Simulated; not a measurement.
# SnTe: computed property card

SnTe:
```
SnTe
1.0
    2.20466     1.27286     3.60258
   -2.20466     1.27286     3.60258
    0.00000    -2.54572     3.60258
Sn Te
1 1
Direct
  0.24799   0.24799   0.24799
  0.75201   0.75201   0.75201
```

Space group R3m (No. 160), nearly rock salt; conventional cell a = 4.4093 Å, b = 4.4093 Å, c = 10.8077 Å, α = 90.00°, β = 90.00°, γ = 120.00°.

Method: LDA in a plane-wave PAW code. Structure relaxed to zero pressure with the same functional. Other levels are named where they apply.

**Cell and energy**

```yaml
volume_per_atom: 30.33 Å³
density: 6.74 g/cm³
Formation energy from the elements (no fitted shifts): -0.27 eV/atom
```

**Electronic structure**

```yaml
electronic_character: no gap, with almost no states at the Fermi level (zero-gap or semimetallic)
Density of states at the Fermi level: 0.00 states/eV per atom (mean over ±0.08 eV)
```

**Phonons**

```yaml
highest_zone_centre_frequency: 39 cm⁻¹
zone_centre_stability: no imaginary mode at Γ
```

The cell lies within 0.15 Å of space group Fm-3m (rock salt), so the lower symmetry may be a remainder of the relaxation. The LDA relaxation kept the symmetry of its start. As this level gives no gap, phonon frequencies hold no LO–TO term and depend on the k-mesh and smearing (Fermi–Dirac, 0.1 eV here). The references are the lowest solids computed at this level, not always the standard phases. Spin–orbit coupling is left out wherever it is not named.

Potentials: the later of the program's two PAW sets.
